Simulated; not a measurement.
Crystals of one structure type (diamond) and one family of elements, relaxed and computed with an electronic-structure code at the PBE level (PAW).

| crystal | V (Å³/atom) | B₀ by P(V) fit (GPa) |
|---|---|---|
| Pd | 24.49 | 66.3 |
| Ag | 30.05 | ? |
| Zr | 30.92 | 36.8 |
| Y | 43.65 | 9.8 |

Task: Fit a straight line to ln B₀ against ln V and predict the withheld value.

Result: Least squares on the 3 shown rows: ln B₀ = -3.35 × ln V + (14.981), with a scatter of 9 %. For Ag this gives 35.9. The run itself gave 30.3, below the line. With two parameters fitted to three points, the scatter understates the uncertainty of a prediction, so this doesn't show that Ag is an exception to the trend.

Typed or built starts, not in the databases checked: Pd, diamond; Ag, diamond; Zr, diamond; Y, diamond. Not the usual ambient phase: Pd, diamond; Ag, diamond; Zr, diamond; Y, diamond. All cells were relaxed under the symmetry of their starts (and spin orders); stability against distortions was not tested throughout. Rows with no word on spin ran without spin polarisation. Spin–orbit coupling is left out wherever it is not named.

Potentials: the earlier of the program's two PAW sets.
